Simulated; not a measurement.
NbAs4Si2:
```
CELL_PARAMETERS angstrom
      3.66464     0.00000     0.00000
     -1.83232     3.17367     0.00000
      0.00000     0.00000    46.00000
ATOMIC_POSITIONS crystal
  As 0.33333 0.66667 0.39314
  Si 0.66667 0.33333 0.41621
  As 0.66667 0.33333 0.46663
  Nb 0.00000 0.00000 0.50000
  As 0.66667 0.33333 0.53337
  Si 0.66667 0.33333 0.58379
  As 0.33333 0.66667 0.60686
```
The run is spin-polarised, in the one order tried: ferromagnetic.
The layer is periodic in x and y and isolated along z.

Relaxed with r²SCAN+D4.

### Question
All from DFT-r²SCAN+D4 with PAW potentials, unless another level is named. Give the Bader charges.

### Answer
As -1.08 to -0.91, Si +1.32, Nb +1.34 e.

### Question
Predict the net moment.

### Answer
0.13 μB per atom.

Space group P-6m2 (MA2Z4 (prismatic core, outer Z over the empty site)-type). The layer was typed in or built on a layer type; whether it exists free-standing was not checked. The cell was relaxed with r²SCAN+D4 under the symmetry of its start; its stability against distortions is not shown here. Magnetic state: ferromagnetic, the only order run, not a proven ground state. The cell computed holds one magnetic atom, so no antiferromagnetic order was within reach. Other orbital occupations within this spin state were not tried.

Potentials: the later of the program's two PAW sets.
